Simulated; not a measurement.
SrIr$_{2}$ (cubic Laves, MgCu2 type)

```xyz
6
Lattice="0.0000 3.8729 3.8729 3.8729 0.0000 3.8729 3.8729 3.8729 0.0000" Properties=species:S:1:pos:R:3 pbc="T T T"
Sr     5.8094     5.8094     5.8094
Sr     3.8729     3.8729     3.8729
Ir     2.9047     0.9682     2.9047
Ir     0.9682     0.9682     0.9682
Ir     0.9682     2.9047     2.9047
Ir     2.9047     2.9047     0.9682
```

The slice is a {100} plane (indices of the conventional cell) through the point (0.500, 0.500, 0.500) (fractional), spanned by u = [100] and v = [0 1 -1] in vectors of this cell: u (5.48 Å) and v (5.48 Å, at 90° to u). It covers one period; positions are fractions (u, v).

The numbers are results of PBE (plane waves to 420 eV, PAW, scalar-relativistic), not measurements. k mesh 11×11×11. These are valence fields of a PAW run, semicore shells included where kept as valence: close to a nucleus they are smooth pseudo fields. Spin-orbit coupling is left out, though Ir is heavy. SrIr2 is run without spin polarisation. SrIr2 was relaxed with its symmetry unable to fall.

Three fields on this plane, each scaled to ten steps between its own extremes (0 low, 9 high; the total valence density on a logarithmic scale, the potential cut 8 eV below its top; x marks points blanked near nuclei; v = 0 in the bottom row):

Map A
```
|xxxxxx920013444444444310029xxxxx|
|xxxxxx710024444444444420017xxxxx|
|xxxxxx400134555555555431004xxxxx|
|xxxxx61002455555555555420016xxxx|
|xxxx6200134555555555554310026xxx|
|99741001244555555555554421001479|
|221000123444444xxx44444432100012|
|000001234444434xxx43444443210000|
|000123444444433xxx33444444432100|
|11234444445543333333455444444321|
|33445554445554333334555444555443|
|44455554444554433344554444555544|
|44455554333444443444443334555544|
|44455554433344444444433344555544|
|4445555xxx3334444444333xxx555544|
|4445555xxx3333444443333xxx555544|
|4445555xxx3334444444333xxx555544|
|44455554433344444444433344555544|
|44455554333444443444443334555544|
|44455554444554433344554444555544|
|33445554445554333334555444555443|
|11234444445543333333455444444321|
|000123444444433xxx33444444432100|
|000001234444434xxx43444443210000|
|221000123444444xxx44444432100012|
|99741001244555555555554421001479|
|xxxx6200134555555555554310026xxx|
|xxxxx61002455555555555420016xxxx|
|xxxxxx400134555555555431004xxxxx|
|xxxxxx710024444444444420017xxxxx|
|xxxxxx920013444444444310029xxxxx|
|xxxxxx920013444444444310029xxxxx|
```

Map B
```
|xxxxxx731000122333221000137xxxxx|
|xxxxxx630001233444332100036xxxxx|
|xxxxxx520012344555443210025xxxxx|
|xxxxx63101234566766543210136xxxx|
|xxxx6421112456788876542111246xxx|
|87653211123467899987643211123567|
|433211112345689xxx98654321111233|
|110001122345789xxx98754322110001|
|000011233456789xxx98765433211000|
|00012234455678899988765544322100|
|00123445566677888887766655443210|
|11234566777777777777777776654321|
|22345678888776666666778888765432|
|22346789998876655566788999876432|
|2345689xxx9876555556789xxx986543|
|2345789xxx9876555556789xxx987543|
|2345689xxx9876555556789xxx986543|
|22346789998876655566788999876432|
|22345678888776666666778888765432|
|11234566777777777777777776654321|
|00123445566677888887766655443210|
|00012234455678899988765544322100|
|000011233456789xxx98765433211000|
|110001122345789xxx98754322110001|
|433211112345689xxx98654321111233|
|87653211123467899987643211123567|
|xxxx6421112456788876542111246xxx|
|xxxxx63101234566766543210136xxxx|
|xxxxxx520012344555443210025xxxxx|
|xxxxxx630001233444332100036xxxxx|
|xxxxxx731000122333221000137xxxxx|
|xxxxxx841000122222221000148xxxxx|
```

Map C
```
|xxxxxx015789999999999987510xxxxx|
|xxxxxx025789998888899987520xxxxx|
|xxxxxx036889887666788988630xxxxx|
|xxxxx01578887654345678887510xxxx|
|xxxx0146888864200024688886410xxx|
|00001468998752000002578998641000|
|012356899986400xxx00468999865321|
|455678999986300xxx00368999987655|
|777888999876300xxx00367899988877|
|88888888877531000001357788888888|
|99998876665542100012455666788999|
|99987654333444332334443334567899|
|99986420001245555555421000246899|
|99875200000135677765310000025789|
|9986400xxx0035788875300xxx004689|
|9986300xxx0025788875200xxx003689|
|9986400xxx0035788875300xxx004689|
|99875200000135677765310000025789|
|99986420001245555555421000246899|
|99987654333444332334443334567899|
|99998876665542100012455666788999|
|88888888877531000001357788888888|
|777888999876300xxx00367899988877|
|455678999986300xxx00368999987655|
|012356899986400xxx00468999865321|
|00001468998752000002578998641000|
|xxxx0146888864200024688886410xxx|
|xxxxx01578887654345678887510xxxx|
|xxxxxx036889887666788988630xxxxx|
|xxxxxx025789998888899987520xxxxx|
|xxxxxx015789999999999987510xxxxx|
|xxxxxx004789999999999987400xxxxx|
```

Q: Assign the maps to these fields: electron localisation function (ELF); valence electron density; electrostatic potential energy of an electron, from the cell's mean.

A: A is the electron localisation function (ELF); B is the valence electron density; C is the electrostatic potential energy of an electron, from the cell's mean.
